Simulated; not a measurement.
**How far is this TaBr5 from the hull?**

Level of theory: DFT PBE, scalar-relativistic, plane waves, PAW. Settings: cutoff 420 eV, Γ-centred meshes spaced at most about 0.3 Å⁻¹, and about 0.25 Å⁻¹ or finer for metals (2π included), Gaussian smearing. Spin is collinear in cells that carry moments; the others ran without spin or lost their moments.

Energies over the elements count from the elements' standard structures at the same level, with no fitted energy shifts. The references include crystalline Br.

All energies are static (0 K, no zero-point motion). Weakly bound directions are ill-defined at this level, which has no dispersion term (P6/mmm, C2/m), and this can change margins and order among such cells. These runs have no spin–orbit coupling, which can matter for Ta. The reference form of Br is held partly by dispersion forces, which this level lacks. The magnetic state reached may not be the lowest.

The competitors are the elements and 2 reference phases of this chemical system (from databases or known types: Ta3Br7, TaBr5), relaxed at the same level; other known phases may be missing.

The candidate was reached from: SrAu5 type (P6/mmm).

```cif
data_structure
_symmetry_space_group_name_H-M 'P6/mmm'
_symmetry_Int_Tables_number 191
_cell_length_a 5.4020
_cell_length_b 5.4020
_cell_length_c 8.4963
_cell_angle_alpha 90.000
_cell_angle_beta 90.000
_cell_angle_gamma 120.000
_cell_volume 214.72
loop_
_atom_site_label
_atom_site_type_symbol
_atom_site_symmetry_multiplicity
_atom_site_Wyckoff_symbol
_atom_site_fract_x
_atom_site_fract_y
_atom_site_fract_z
_atom_site_occupancy
Ta1 Ta 1 a 0.00000 0.00000 0.00000 1
Br1 Br 2 c 0.33333 0.66667 0.00000 1
Br2 Br 3 g 0.50000 0.00000 0.50000 1
```

Problem. Where does it stand against these competitors?

Solution. Not the lowest form: another structure of the same formula lies lower. Its formation energy is 0.606 eV/atom. The lowest competing phase at this composition is this:

| phase | space group | source | share of atoms | ΔE_f (eV/atom) |
| --- | --- | --- | --- | --- |
| TaBr5 | C2/m (No. 12) | Materials Project | 1.0000 | -0.949 |

The candidate lies 1.55 eV/atom above this phase. The candidate matches no cell in the subsets of the Crystallography Open Database and the Materials Project at hand. A phase this far over the hull is unlikely to be made. It carries parallel moments up to 2.1 μB.
